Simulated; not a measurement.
**Computed properties of V3Si**

V₃Si:
```
V3Si
1.0
    0.00000     2.93052     2.93052
    2.93052     0.00000     2.93052
    2.93052     2.93052     0.00000
Si V
1 3
Direct
  0.00000   0.00000   0.00000
  0.50000   0.50000   0.50000
  0.25000   0.25000   0.25000
  0.75000   0.75000   0.75000
```
The run is spin-polarised; directions of the spins, atom by atom: 0 0 0 0.

Space group Fm-3m (No. 225); conventional cell a = 5.8610 Å, b = 5.8610 Å, c = 5.8610 Å, α = 90.00°, β = 90.00°, γ = 90.00°.

Method: PBEsol (plane waves, PAW). Structure relaxed to zero pressure with the same functional. Other levels are named where they apply.

### Cell and energy

```json
{
 "volume_per_atom": "12.58 Å³",
 "density": "5.97 g/cm³",
 "Formation energy from the elements (no fitted shifts)": "-0.34 eV/atom"
}
```

### Electronic structure

```json
{
  "electronic_character": "metallic (no gap)",
  "Density of states at the Fermi level": "1.3 states/eV per atom (mean over ±0.08 eV)"
}
```

### Magnetism

```json
{
 "magnetic_order": "ferromagnetic",
 "net_moment": "0.09 μB per atom"
}
```

### Mechanics

```json
{
 "Bulk modulus (Birch–Murnaghan fit)": "207 GPa",
 "Pressure derivative B′": "4.4",
 "mechanical_stability": "stable (all eigenvalues of C positive)"
}
```

A made-up cell: these elements were put on the sites of a structure type; neither database checked (COD, Materials Project) lists it. COD files the formula under space group No. 223. Whether it is the stable phase at ambient conditions was not checked. The cell was relaxed with PBEsol under the symmetry of its start; its stability against distortions is not shown here. Spin order of the final state: ferromagnetic, the only order run, not a proven ground state. Point labels and valley counts follow the cell and symmetry of the run, lower than the named group. The references are the lowest solids computed at this level, not always the standard phases.

Potentials: the earlier of the program's two PAW sets. The files were generated under PBE; for other functionals the program regenerates the frozen cores, and for LDA and PBEsol the local potential too.
